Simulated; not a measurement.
This cell of Na₂Se (anti-fluorite) is off equilibrium:

```
CELL_PARAMETERS angstrom
      0.00000     6.64425     6.64425
      3.32212     0.00000     3.32212
      3.32212     3.32212     0.00000
ATOMIC_POSITIONS crystal
  Na 0.08850 0.27433 0.27433
  Na 0.66150 0.22567 0.22567
  Na 0.33850 0.77433 0.77433
  Na 0.91150 0.72567 0.72567
  Se 0.00000 0.00000 0.00000
  Se 0.50000 0.00000 0.00000
```

These are LDA (plane waves to 420 eV, PAW, scalar-relativistic) values and carry that method's errors. k mesh 9×9×9 (Γ-centred), Fermi-Dirac smearing 0.05 eV. Stress and pressure are positive under compression. Na2Se was relaxed with its symmetry unable to fall.

Q: What forces act on the atoms (eV/Å, Cartesian)?

A: 
```json
[
 {"atom": "Na1", "Fx": "-0.368", "Fy": "0.368", "Fz": "0.368"},
 {"atom": "Na2", "Fx": "0.709", "Fy": "-0.709", "Fz": "-0.709"},
 {"atom": "Na3", "Fx": "-0.709", "Fy": "0.709", "Fz": "0.709"},
 {"atom": "Na4", "Fx": "0.368", "Fy": "-0.368", "Fz": "-0.368"},
 {"atom": "Se5", "Fx": "0.000", "Fy": "0.000", "Fz": "0.000"},
 {"atom": "Se6", "Fx": "0.000", "Fy": "0.000", "Fz": "0.000"}
]
```

Q: Give the stress tensor in GPa and the pressure.

A: 
```
   0.91    -0.26    -0.26
  -0.26     0.91     0.26
  -0.26     0.26     0.91
```
The pressure, a third of the trace, is 0.91 GPa.

(A displaced cell: forces are minus the slopes of the energy, force constants its curvatures, and phonons follow from these.)
